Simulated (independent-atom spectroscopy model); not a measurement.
## ThH₈C₄O₁₂: electron-excited X-ray lines

Material: ThH₈C₄O₁₂, density 2.927 g/cm³ (from a DFT-relaxed cell). Calculated thin-foil intensities (RBEB ionisation, xraylib yields and rates) for an ideal detector. Only a fixed set of main lines is modelled (Kα, Kβ; from Sc Lℓ, Lη, Lα, Lβ1-4,6,15, Lγ1-3; from Gd Mα and Mβ, which are rough), and Siegbahn partners within 80 eV are merged at their weighted mean. Lines under 0.5 % are left out.

Conditions: 200 keV beam, spectrum up to 20 keV.

| energy (keV) | assignment | relative intensity |
| --- | --- | --- |
| 0.277 | C Kα1,2 | 25.3 |
| 0.525 | O Kα1,2 | 100.0 |
| 2.996 | Th Mα1,2 | 29.7 |
| 3.147 | Th Mβ | 17.4 |
| 11.118 | Th Lℓ | 0.86 |
| 12.809 | Th Lα2 | 1.5 |
| 12.968 | Th Lα1 | 12.9 |
| 15.619 | Th Lβ2,15 | 2.9 |
| 15.641 | Th Lβ4 | 0.63 |
| 16.202 | Th Lβ1 | 4.6 |
| 16.426 | Th Lβ3 | 0.57 |
| 18.980 | Th Lγ1 | 1.0 |

Q: How do the shares of the listed intensity compare with the atomic fractions?

A: O: 50.7 % of the intensity, 48.0 % of the atoms; Th: 36.5 % of the intensity, 4.0 % of the atoms; C: 12.8 % of the intensity, 16.0 % of the atoms. Ionisation cross sections and fluorescence yields differ from line to line. No peak is listed for H (not excited, outside the range or under the cut).
